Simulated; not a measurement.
Data:

LaPd$_{3}$:
```xyz
4
Lattice="4.2305 0.0000 0.0000 0.0000 4.2305 0.0000 0.0000 0.0000 4.2305" Properties=species:S:1:pos:R:3 pbc="T T T"
La     0.0000     0.0000     0.0000
Pd     2.1153     0.0000     2.1153
Pd     0.0000     2.1153     2.1153
Pd     2.1153     2.1153     0.0000
```

This is the PBE-relaxed structure.

### Question
All from the unnamed program at the PBE level (PAW), unless another level is named. Estimate the Hill bulk and shear moduli.

### Answer
109 and 45.0 GPa.

### Question
Next, the highest zone-centre frequency?

### Answer
146 cm⁻¹.

### Question
And the elastic constants (relaxed ions, GPa)?

### Answer
C11 = 163, C12 = 81.9, C44 = 48.4.

Space group Pm-3m (Cu3Au type). The workflow started from a Materials Project entry (that database holds measured and hypothetical structures alike); the Crystallography Open Database files this formula in space group No. 221, but the cells were not matched. Its standing as an ambient phase is unchecked. The PBE relaxation kept the symmetry of its start; of distortions, only those at the zone centre were tested. The run is not spin-polarised. As this level gives no gap, shear constants depend on the k-mesh and smearing (Fermi–Dirac, 0.1 eV here). As this level gives no gap, phonon frequencies hold no LO–TO term and depend on the k-mesh and smearing (Fermi–Dirac, 0.1 eV here). Spin–orbit coupling is left out wherever it is not named.

Potentials: the later of the program's two PAW sets.
